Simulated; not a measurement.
Contact hyperfine fields in Li6MnF8

Cell: a computed structure from the Materials Project (it need not be an observed phase), taken as it stands.

Space group Fm-3m (No. 225); a = 8.4286 Å.

| site | Wyckoff | site symmetry | x | y | z |
| --- | --- | --- | --- | --- | --- |
| Li | 24d | m.mm | 0.2500 | 0.2500 | 0.5000 |
| Mn | 4a | m-3m | 0.0000 | 0.0000 | 0.0000 |
| F8 | 24e | 4m.m | 0.2467 | 0.5000 | 0.5000 |
| F12 | 8c | -43m | 0.2500 | 0.2500 | 0.2500 |

One atom of each set is listed; the run and its k-mesh use a cell of 15 atoms with edges of 5.96, 5.96, 5.96 Å.

Method: Kohn–Sham DFT, PBE+U (U = 3.9 eV on Mn d), plane waves and PAW, scalar-relativistic, collinear spin, 420 eV cutoff, Γ-centred 5×5×5 k-points, Fermi–Dirac smearing 0.02 eV. Start moments as typed (μB): 5 on each Mn, none on the rest.

B_c = (2μ₀/3)μB(ρ↑ − ρ↓), with the spin density averaged over the Thomson radius around the nucleus, 7.77 T per e/Å³, positive along the up direction of the run. The valence column is what the valence and semicore waves of the PAW files give as listed; the rest comes from solving these waves and the inner shells again in each spin's potential.

(1) What moments and contact fields does each site carry?

Results:

(1) The cell's net moment is 5.00 μB; the site moments, counted in spheres around the atoms, add up to 4.38 μB, and the difference lies between the spheres. One atom of each set is listed.

| site | m (μB) | B_c (T) | valence column (T) | rest (T) |
| --- | --- | --- | --- | --- |
| Li | 0.00 | 0.0 | 0.0 | 0.0 |
| Mn | 4.17 | -37.1 | 39.0 | -76.1 |
| F8 | 0.04 | 3.3 | 3.9 | -0.7 |
| F12 | 0.00 | 0.0 | 0.0 | 0.0 |

On Mn the field amounts to -8.9 T per μB of the site's moment: core polarisation sets it against the moment.

All moments on Mn are parallel here (one such atom a cell), as the cell imposes; many such compounds order antiparallel, where fields on atoms that lie between magnetic neighbours largely cancel. The magnetic order is the one that the run reached from its start moments, not necessarily the measured one. Semilocal functionals underestimate core polarisation, so for a given moment the contact field on a magnetic ion comes out too small, by up to a factor of two. Orbital and dipolar fields are left out; they are small for half-filled shells and for d³ or d⁸ ions in regular octahedra, but can rival the contact field on other open-shell ions.

Hardware: 1 thread of Intel Xeon Platinum 8488C (Sapphire Rapids) (x86_64; 2 cores open to the job, memory cap 2.5 GiB, no GPU), a shared host with a load of 0.2 a core. Wall time 18 s, CPU time 18 s, peak memory 0.64 GiB.
